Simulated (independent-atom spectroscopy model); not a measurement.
# Ce₂Al₃GaPd₄: ion backscattering

Material: Ce₂Al₃GaPd₄, density 7.414 g/cm³ (from a DFT-relaxed cell). Simulated ion backscattering from a thin film (Rutherford cross sections with L'Ecuyer screening, mean atomic weights, no energy loss or resonances); ideal resolution, and atoms about as light as the ion give no peak.

Conditions: 2 MeV ⁴He ions, scattering angle 170°.

```
energy (keV)  assignment  relative intensity  kinematic factor  cross section (b/sr)
        1105          Al                 5.8            0.5525                 0.212
        1592          Ga                11.3            0.7960                  1.25
        1722          Pd               100.0            0.8612                  2.75
        1786          Ce                79.3            0.8928                  4.37
```

Task: How do the shares of the listed intensity compare with the atomic fractions?

Result: Pd: 50.9 % of the intensity, 40.0 % of the atoms; Ce: 40.4 % of the intensity, 20.0 % of the atoms; Ga: 5.8 % of the intensity, 10.0 % of the atoms; Al: 2.9 % of the intensity, 30.0 % of the atoms. The Rutherford cross section grows roughly as Z².
